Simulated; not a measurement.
Input file for the program:

Input:
```yaml
crystal:
  lattice:
    - [2.7883887071, 0.0, 0.0]
    - [-1.3941943535, 2.4148154559, 0.0]
    - [0.0, 0.0, 26.0]
  periodic: [true, true, false]
  atoms:
    - { symbol: Ag, position: [0.0, 0.0, 0.5] }
kpoints:
  mp_grid: { grid: [24, 24, 1] }
basis: { xc_grid: 2 }
hamiltonian:
  xc: pbe
  pseudopotentials: { kind: paw }
scf:
  occupations: { method: gaussian, width: 0.1 }
relax:
  f_tol: 0.002
  max_steps: 80
  cell: { stress_2d_tol: 0.01 }
output:
  eigenvalues: true
```

Output (shortened):

```
Pseudopotential: Ag, paw, valence charge 19
Functional definition: PBE
Crystal: 1 atoms, lattice volume = 175.070 Å³
Basis set: ecut = 420 eV, 3459 PW (Γ), exchange–correlation on 40×40×360 points (8 copies of the dense FFT grid, shifted against one another)
Bands: 14, of which v1, the nominal top of the filled ones, is band 10 counted from 1 (9 counted from 0)
Symmetry: 24 space group operations
Space group: P6/mmm (ITA 191), of the structure as read, at distance tolerance 5.6e-5 Å
k-points: 61 of 576
SCF iter   1: F=—  HF=-7590.065393 eV  |F-HF|=—  |Δ(HF+E_count)|=         —  Δρ=6.57e-4  dr2=2.82e-3  ethr=1.77e-3  ⟨swp⟩=8.2  Hψ=5950  notcnv=0
preconditioner: auto → LDOS
SCF iter   2: F=—  HF=-7590.065014 eV  |F-HF|=—  |Δ(HF+E_count)|=   3.79e-4  Δρ=3.31e-4  dr2=2.07e-4  ethr=1.49e-5  ⟨swp⟩=3.2  Hψ=2452  notcnv=0  defer=26
SCF iter   3: F=—  HF=-7590.065097 eV  |F-HF|=—  |Δ(HF+E_count)|=   8.28e-5  Δρ=3.52e-4  dr2=1.95e-4  ethr=1.09e-6  ⟨swp⟩=3.0  Hψ=1846  notcnv=0  defer=26
SCF iter   4: F=—  HF=-7590.065050 eV  |F-HF|=—  |Δ(HF+E_count)|=   4.70e-5  Δρ=1.32e-4  dr2=2.25e-5  ethr=1.03e-6  ⟨swp⟩=3.3  Hψ=1641  notcnv=0  defer=26
SCF iter   5: F=—  HF=-7590.065053 eV  |F-HF|=—  |Δ(HF+E_count)|=   2.33e-6  Δρ=2.61e-5  dr2=9.81e-7  ethr=1.18e-7  ⟨swp⟩=3.2  Hψ=1686  notcnv=0  defer=26
iter 6 did not close the SCF: its close was put off until two iterations running show no level that it waits for move by more than its bar …
SCF iter   6: F=-7590.065053 eV  HF=-7590.065053 eV  |F-HF|=2.75e-8  |Δ(HF+E_count)|=   3.90e-7  Δρ=3.13e-6  dr2=1.59e-8  ethr=5.26e-10  ⟨swp⟩=13.1  Hψ=6315  notcnv=0
iter 7 did not close the SCF: its close was put off until two iterations running show no level that it waits for move by more than its bar …
SCF iter   7: F=-7590.065053 eV  HF=-7590.065053 eV  |F-HF|=6.20e-10  |Δ(HF+E_count)|=   3.20e-8  Δρ=2.28e-7  dr2=1.06e-10  ethr=8.36e-11  ⟨swp⟩=5.5  Hψ=4030  notcnv=0
SCF iter   8: F=-7590.065053 eV  HF=-7590.065053 eV  |F-HF|=1.00e-11  |Δ(HF+E_count)|=  6.18e-10  Δρ=1.80e-8  dr2=3.53e-13  ethr=1.00e-12  ⟨swp⟩=4.0  Hψ=3400  notcnv=0
SCF 1 converged in 8 iterations: F = -7590.065053 eV  dr2 = 3.53e-13
relax step   1: F+E_penalty+E_count = -7590.06505300 eV  Δ(F+E_penalty+E_count) = +0.000e0 eV  max|allowed force component| = 0.000e0 eV/Å  Δτ_max = 0.0000 Å  P = +0.031 N/m  Ω = 175.070 Å³  fix = [c, alpha, beta]  reactions: c +0.000 N/m  (8 SCF iters, dr2 …
Crystal: 1 atoms, lattice volume = 175.165 Å³
iter 1 solved again at ethr=1.18e-9 eV; its pass at ethr=3.10e-3 eV (dr2=2.25e-7 eV) is discarded
SCF iter   1: F=—  HF=-7590.065049 eV  |F-HF|=—  |Δ(HF+E_count)|=         —  Δρ=1.70e-5  dr2=5.19e-7  ethr=1.18e-9  ⟨swp⟩=4.6  Hψ=6375  notcnv=0
preconditioner: auto → LDOS
SCF iter   2: F=—  HF=-7590.065053 eV  |F-HF|=—  |Δ(HF+E_count)|=   3.98e-6  Δρ=2.25e-5  dr2=6.87e-7  ethr=1.18e-9  ⟨swp⟩=2.6  Hψ=1552  notcnv=0
SCF iter   3: F=—  HF=-7590.065053 eV  |F-HF|=—  |Δ(HF+E_count)|=   8.63e-9  Δρ=3.46e-6  dr2=1.54e-8  ethr=1.18e-9  ⟨swp⟩=2.8  Hψ=1578  notcnv=0
iter 4 did not close the SCF: its close was put off until two iterations running show no level that it waits for move by more than its bar …
SCF iter   4: F=-7590.065053 eV  HF=-7590.065053 eV  |F-HF|=2.02e-9  |Δ(HF+E_count)|=   2.20e-9  Δρ=2.27e-7  dr2=7.13e-11  ethr=1.23e-11  ⟨swp⟩=7.8  Hψ=5614  notcnv=0
iter 5 did not close the SCF: its close was put off until two iterations running show no level that it waits for move by more than its bar …
SCF iter   5: F=-7590.065053 eV  HF=-7590.065053 eV  |F-HF|=1.58e-10  |Δ(HF+E_count)|=   1.89e-9  Δρ=3.37e-8  dr2=1.74e-12  ethr=1.00e-12  ⟨swp⟩=4.2  Hψ=3561  notcnv=0
iter 6 did not close the SCF: its close was put off until two iterations running show no level that it waits for move by more than its bar …
SCF iter   6: F=-7590.065053 eV  HF=-7590.065053 eV  |F-HF|=1.82e-11  |Δ(HF+E_count)|=  1.24e-10  Δρ=3.08e-9  dr2=2.88e-14  ethr=1.00e-12  ⟨swp⟩=2.8  Hψ=2883  notcnv=0
SCF iter   7: F=-7590.065053 eV  HF=-7590.065053 eV  |F-HF|=1.46e-11  |Δ(HF+E_count)|=  5.46e-12  Δρ=1.03e-9  dr2=1.28e-15  ethr=1.00e-12  ⟨swp⟩=1.9  Hψ=2445  notcnv=0
SCF 2 converged in 7 iterations: F = -7590.065053 eV  dr2 = 1.28e-15
relax step   2: F+E_penalty+E_count = -7590.06505317 eV  Δ(F+E_penalty+E_count) = -1.614e-7 eV  max|allowed force component| = 0.000e0 eV/Å  Δτ_max = 0.0000 Å  P = +0.010 N/m  Ω = 175.165 Å³  energy of the carried Pulay correction = -4.464e-6 eV  fix = [c, …
Crystal: 1 atoms, lattice volume = 175.165 Å³
iter 1 solved again at ethr=6.71e-7 eV; its pass at ethr=3.10e-3 eV (dr2=1.27e-4 eV) is discarded
SCF iter   1: F=—  HF=-7590.065058 eV  |F-HF|=—  |Δ(HF+E_count)|=         —  Δρ=1.58e-6  dr2=3.52e-9  ethr=6.71e-7  ⟨swp⟩=5.3  Hψ=9313  notcnv=0
preconditioner: auto → LDOS
SCF iter   2: F=—  HF=-7590.065058 eV  |F-HF|=—  |Δ(HF+E_count)|=   1.81e-7  Δρ=3.82e-6  dr2=2.00e-8  ethr=1.85e-11  ⟨swp⟩=5.9  Hψ=2972  notcnv=0
SCF iter   3: F=—  HF=-7590.065058 eV  |F-HF|=—  |Δ(HF+E_count)|=  4.23e-10  Δρ=1.08e-6  dr2=1.60e-9  ethr=1.85e-11  ⟨swp⟩=2.3  Hψ=1514  notcnv=0
SCF iter   4: F=—  HF=-7590.065058 eV  |F-HF|=—  |Δ(HF+E_count)|=  2.60e-10  Δρ=3.50e-7  dr2=1.63e-10  ethr=8.44e-12  ⟨swp⟩=2.7  Hψ=1604  notcnv=0
SCF iter   5: F=—  HF=-7590.065058 eV  |F-HF|=—  |Δ(HF+E_count)|=    0.00e0  Δρ=1.45e-7  dr2=2.46e-11  ethr=8.57e-13 (applied; sched 1.00e-12)  ⟨swp⟩=2.9  Hψ=1716  notcnv=0
SCF iter   6: F=—  HF=-7590.065058 eV  |F-HF|=—  |Δ(HF+E_count)|=  1.82e-12  Δρ=2.43e-8  dr2=9.21e-13  ethr=1.30e-13 (applied; sched 1.00e-12)  ⟨swp⟩=4.0  Hψ=1973  notcnv=0
SCF iter   7: F=-7590.065058 eV  HF=-7590.065058 eV  |F-HF|=1.82e-12  |Δ(HF+E_count)|=  8.19e-12  Δρ=1.34e-8  dr2=2.58e-13  ethr=1.00e-12  ⟨swp⟩=10.3  Hψ=4641  notcnv=0
SCF 3 converged in 7 iterations: F = -7590.065058 eV  dr2 = 2.58e-13
relax step   3: F+E_penalty+E_count = -7590.06505776 eV  Δ(F+E_penalty+E_count) = -4.593e-6 eV  max|allowed force component| = 0.000e0 eV/Å  Δτ_max = 0.0000 Å  P = +0.010 N/m  Ω = 175.165 Å³  fix = [c, alpha, beta]  reactions: c +0.000 N/m  stress off target …
basis re-selected at this cell: Δ(F+E_penalty+E_count) = -4.593e-6 eV, ΔP =  0.000 N/m vs the last step
SCF converged after 7 iterations
Free energy (F): -7590.065058 eV
Harris-Foulkes:  -7590.065058 eV  (|F-HF|=1.82e-12)
Internal energy: -7590.061892 eV  (E = F + TS)
E sigma→0 (E₀):  -7590.063475 eV
Entropy (-TS):   -0.003166 eV (-3.166 meV/atom)
Fermi energy:    -4.544540 eV
--- Per-component energies (eV) ---
  E_band       = -638.693592
  E_kinetic    = 527.616683
  E_local      = -31281.867066  (includes V_loc(G=0)·N_el)
  E_nonlocal   = 80.383737
  E_hartree    = 15340.933491
  E_xc         = -184.059882
  E_vxc        = -233.683344  (∫ρ·V_xc dr)
  E_paw        = -3902.774969  (= ΣΔE_a)
  E_vpaw       = -413.010927  (= ΣTr[D̂ρ^β])
  E_aug_tail   = 0.000304  (compensation charges beyond the density's cutoff)
  E_ewald      = 11829.705809
  E_smearing   = -0.003166  (= −TS)
  E_closure    =  0.000000  (closes the sum)
  Σ components = -7590.065058   (vs F -7590.065058, Δ=0.00e0)
  [band-id]    e_kinetic+e_local+e_nonlocal+2·e_hartree+e_vxc+e_vpaw+e_augmentation_tail = -638.693631   (vs E_band -638.693592, Δ=-3.92e-5)
--- Forces (eV/Å), atoms counted from 1 ---
  atom   1  Ag     0.00000000     0.00000000     0.00000000
  max |Σ_I F_I| component: 0.00e0 eV/Å
--- 2D stress c σ (N/m, compression-positive) ---
        0.009821       0.000000       0.000000
        0.000000       0.009821       0.000000
        0.000000       0.000000       0.000000
  P = ½ c Tr σ = 0.0098 N/m
--- Band table (eV; the first three rows and the last of 61) ---
  k-point 0: bands = ["-95.9378", "-59.3705", "-59.3705", "-59.3299", "-10.5012", "-8.7005", "-8.7005", "-7.8415", "-7.3585", "-7.3585", "-3.6178", "-0.2717 (-0.2792°)", "0.1229", "0.6422"]
  k-point 1: bands = ["-95.9374", "-59.3737", "-59.3713", "-59.3295", "-10.4515", "-8.7184", "-8.6714", "-7.8214", "-7.4087", "-7.3644", "-3.5378", "-0.2286 (-0.2360°)", "0.1693", "0.6862"]
  k-point 2: bands = ["-95.9365", "-59.3831", "-59.3736", "-59.3284", "-10.3082", "-8.7665", "-8.5850", "-7.7598", "-7.5469", "-7.3817", "-3.3094", "-0.0991 (-0.1063°)", "0.3082", "0.8179"]
  k-point 60: bands = ["-95.9160", "-59.5028", "-59.5028", "-59.3045", "-8.6421", "-8.6421", "-8.5709", "-8.5709", "-7.6860", "1.6257", "1.6257", "1.8344", "4.7372", "6.6231"]
  ° read free of the cell's end (the report's vacuum.weakly_bound_levels)
--- Relaxed structure (2 steps of the walk, 2 accepted, 1 SCFs on fresh bases) ---
  F+E_penalty+E_count = -7590.06505776 eV   max|allowed force component| = 0.000e0 eV/Å   (the final SCF, on the basis selected at the relaxed cell)
  cell:  # Å, volume = 175.1650 Å³
    - [2.789148393330158, -2.8875317676026457e-11, 0.0]
    - [-1.3945741966400722, 2.415473363562906, 0.0]
    - [0.0, 0.0, 26.0]
  atoms:
    - { symbol: Ag, position: [0.0, 0.0, 0.5] }
```

Cost: around 30 core-seconds (rough) on shared cores.

The layer was typed in or built on a layer type; whether it exists free-standing was not checked. It is flat by the symmetry kept. The cell was relaxed with PBE under the symmetry of its start; its stability against distortions is not shown here. No spin polarisation was allowed. Spin–orbit coupling is left out wherever it is not named.

Potentials: the later of the program's two PAW sets.

The program is a plane-wave DFT code.
